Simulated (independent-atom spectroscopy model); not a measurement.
Angle-resolved photoemission from 4.5 nm WSe₂ on Al₂O₃

Model calculation of the angle-resolved photoelectron peak ratio of a uniform film on a substrate, with effective attenuation lengths from TPP-2M inelastic mean free paths (nominal band gaps) corrected for elastic scattering by the single-scattering albedo, Dirac-Hartree-Slater cross sections, magic-angle geometry in the dipole approximation. Angles are from the surface normal. Film WSe₂ (8.36 g/cm³) on Al₂O₃ (3.95 g/cm³), photon energy 1486.7 eV, peaks W 4d5/2 (film) and O 1s (substrate).

Attenuation lengths: 1.80 nm for the film peak in the film, 1.45 nm for the substrate peak in the film and 2.06 nm in the substrate.

The ratio is R = R∞·[1 − exp(−d/(L_f cos θ))]/exp(−d/(L_s cos θ)), with L_f and L_s the first two lengths and R∞ = 0.6080 the ratio of the bulk signals, which holds the third.

| emission angle (°) | film/substrate ratio |
| --- | --- |
| 0 | 12.5 |
| 10 | 13.2 |
| 20 | 15.5 |
| 30 | 20.8 |
| 40 | 33.9 |
| 45 | 47.9 |
| 50 | 75.1 |
| 55 | 136 |
